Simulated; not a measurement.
A: ZnCu₂SnS₄ (space group I-42m), a = b = 5.404 Å, c = 10.853 Å, α = β = γ = 90.00°
B: KPH2SO3 (space group Cm), a = 6.5152 Å, b = 6.3109 Å, c = 5.9223 Å, α = 90.00°, β = 109.53°, γ = 90.00°
C: MgSe (wurtzite), a = b = 4.222 Å, c = 6.815 Å, α = β = 90.00°, γ = 120.00°
D: Y (hcp, Mg type), a = b = 3.6826 Å, c = 5.6985 Å, α = β = 90.00°, γ = 120.00°

Scan: energy against volume (even scaling of the relaxed cell, symmetry kept). All come from one method, each on a k mesh of its own. All were relaxed with their symmetry unable to fall. This structure of MgSe comes from the Materials Project and wasn't matched to a measured cell, so whether it has been observed is unchecked; the measured ambient cells at hand have space group No. 225. This structure of ZnCu2SnS4 comes from the Materials Project and wasn't matched to a measured cell, so whether it has been observed is unchecked; the measured ambient cells at hand have space group No. 82. Y is run without spin polarisation. ZnCu2SnS4 is run without spin polarisation.

Q: Rank these by bulk modulus at fixed cell shape (fitted) (highest first), as r2SCAN (plane waves to 500 eV, PAW, scalar-relativistic) gives it.

A: A (77.4 GPa), C (49.6 GPa), D (40.4 GPa), B (26.2 GPa)

(Under strain, the slope of the energy per volume gives the stress and its curvature an elastic modulus.)
